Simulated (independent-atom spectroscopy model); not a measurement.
**X-ray reflectivity of V / CoSi₂ / MoSe₂ / BN / SiO₂**

Calculated: specular X-ray reflectivity by Parratt recursion with Névot-Croce roughness and Henke factors; no beam divergence or background; θ is the grazing angle of incidence, not 2θ. Photon energy 6930.3 eV; layers from the top.

| layer | density (g/cm³) | thickness (nm) | roughness of its top (nm) |
| --- | --- | --- | --- |
| V | 5.37 | 8.67 | 0.86 |
| CoSi₂ | 4.93 | 2.38 | 0.44 |
| MoSe₂ | 6.28 | 6.61 | 0.79 |
| BN | 1.88 | 1.62 | 0.54 |
| SiO₂ | 2.2 | substrate | 0.54 |

(θ (°), log₁₀ R): (0.100, -0.03), (0.150, -0.05), (0.200, -0.07), (0.250, -0.10), (0.300, -0.15), (0.350, -0.27), (0.400, -0.61), (0.450, -1.85), (0.500, -1.49), (0.550, -1.25), (0.600, -1.45), (0.650, -2.01), (0.700, -3.56), (0.750, -2.68), (0.800, -2.40), (0.850, -2.56), (0.900, -3.20), (0.950, -4.06), (1.000, -3.06), (1.050, -2.82), (1.100, -2.89), (1.150, -3.23), (1.200, -4.03), (1.250, -4.29), (1.300, -3.68), (1.350, -3.57), (1.400, -3.77), (1.450, -4.37), (1.500, -5.39), (1.550, -4.37), (1.600, -4.08), (1.650, -4.11), (1.700, -4.39), (1.750, -4.93), (1.800, -5.16), (1.850, -4.82), (1.900, -4.71), (1.950, -4.84), (2.000, -5.18), (2.050, -5.49), (2.100, -5.32), (2.150, -5.14), (2.200, -5.15), (2.250, -5.32), (2.300, -5.65), (2.350, -6.01), (2.400, -6.07), (2.450, -6.00), (2.500, -6.05), (2.550, -6.20)

The reflectivity stays below one half from 0.4° on. Away from its ends the grid shows 8 minima deeper than 0.02 in log₁₀ R, and log₁₀ R is -6.2 at 2.55°.
